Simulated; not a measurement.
## NiAs-type RaSe

Computed with an electronic-structure code (plane waves, PAW, 600 eV cutoff): PBEsol, scalar-relativistic, no spin polarisation, Γ-centred 6×6×4 mesh, 0.05 eV Gaussian smearing. The datasets are the program's generated set soft_2.

```yaml
crystal:
  lattice:
    - [4.65783, 0.00000, 0.00000]
    - [-2.32891, 4.03380, 0.00000]
    - [0.00000, 0.00000, 8.19632]
  atoms:
    - { symbol: Ra, position: [0.00000, 0.00000, 0.00000] }
    - { symbol: Ra, position: [0.00000, 0.00000, 0.50000] }
    - { symbol: Se, position: [0.33333, 0.66667, 0.25000] }
    - { symbol: Se, position: [0.66667, 0.33333, 0.75000] }
```

This is a trial structure: the heavier alkaline earths' oxides and chalcogenides take the rock-salt structure.

The cell is relaxed to zero pressure at this level.

The cell has space group P6_3/mmc (read at 0.01 Å). In it the stress is -0.03, -0.03, -0.04, 0.00, 0.00, 0.00 GPa and the largest force component 0.000 eV/Å. Each change below starts from this cell, without further relaxation. Stress is in GPa, positive in compression, in the order xx, yy, zz, yz, xz, xy; energies are counted from the cell above.

**Question.** What happens when atom 1 (Ra) is moved by 0.08 Å along z?

**Answer.** The energy changes by 15.9 meV per cell, and the force on it along the shift is -0.398 eV/Å (−F/u = 4.97 eV/Å²). Stress: 0.01, 0.01, -0.04, 0.00, 0.00, 0.00.
```tsv
atom	Fx (eV/Å)	Fy	Fz
Ra1	0.000	0.000	-0.398
Ra2	0.000	0.000	0.240
Se3	0.000	0.000	0.087
Se4	0.000	0.000	0.071
```
In a harmonic crystal the energy would rise by −½F·u = ½ × 4.97 × 0.08² eV = 15.9 meV, which matches.

**Question.** A single strain component, atoms carried along, gave the stress -0.02, -0.02, -0.03, 0.00, 0.00, 0.40. Which component, and about how large?

**Answer.** An engineering strain of -2 % in xy; the energy changes by 3.8 meV per cell.

 Spin–orbit coupling, which matters for such heavy elements, is left out.

Timing: 3 timed runs behind this (PBEsol single point; inputs of 4 atoms) took 6.7 to 24 s of wall time each, on 4 threads of AMD EPYC 7R43 (Zen 3), where recorded. Launch command of the longest: `dft run input.yaml --threads 4 --pin off --max-ram 4096MiB --backend cpu --events-out ev --progress --plain --runs-dir out`. Some hosts were shared, and the program was a development build.
